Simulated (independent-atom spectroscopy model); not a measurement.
**X-ray fluorescence of NaCuSO₄F**

Material: NaCuSO₄F, density 3.312 g/cm³ (from a DFT-relaxed cell). Calculated with the Sherman equation for a thick sample under monochromatic light: primary fluorescence only, ideal detector. Only a fixed set of main lines is modelled (Kα, Kβ; from Sc Lℓ, Lη, Lα, Lβ1-4,6,15, Lγ1-3; from Gd Mα and Mβ, which are rough), and Siegbahn partners within 80 eV are merged at their weighted mean. Lines under 1 keV or 0.3 % are left out.

Input settings:

```yaml
task: "xrf"
elements: ["Na", "Cu", "S", "O", "F"]
counts: [1, 1, 1, 4, 1]
density: 3.312   # g/cm^3
photon_energy: 30.0   # keV
incidence_angle: 30   # deg
take_off_angle: 60   # deg
```

Conditions: 30 keV photons, incidence 30°, take-off 60° from the surface.

```tsv
energy (keV)	assignment	relative intensity	depth (μm)
8.041	Cu Kα1,2	100.0	56
8.905	Cu Kβ1,3	17.0	71
```

The depth is the 1/e sampling depth of each line in this geometry.

No peak is listed for Na, S, O, F: its lines are not excited, lie outside the range or fall under the cut.
